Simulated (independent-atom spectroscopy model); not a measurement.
k-ratios are calculated against notional pure-element standards by Monte Carlo with 8000 tracks; absorption is included, secondary fluorescence is not, and H to Be give no line.

Q: At 20 keV and take-off angle 40° a compound of density 7.926 g/cm³ gives the k-ratios Ni Kα 0.207, Sb Lα 0.776. It holds only these elements. What is its simplest formula?

A: The composition follows by iterating the matrix correction: NiSb₂, with mass fractions Ni 19.4 %, Sb 80.6 %. The matrix corrections, mass fraction over k-ratio, are Ni 0.94, Sb 1.04; the escaping fractions of the generated X-rays are Ni 0.92, Sb 0.85.

Run: 0.87 s of CPU time on 1 thread of Intel(R) Xeon(R) Processor @ 2.60GHz (shared host), peak memory 0.87 GiB. The time includes the standards where they had not yet been cached.
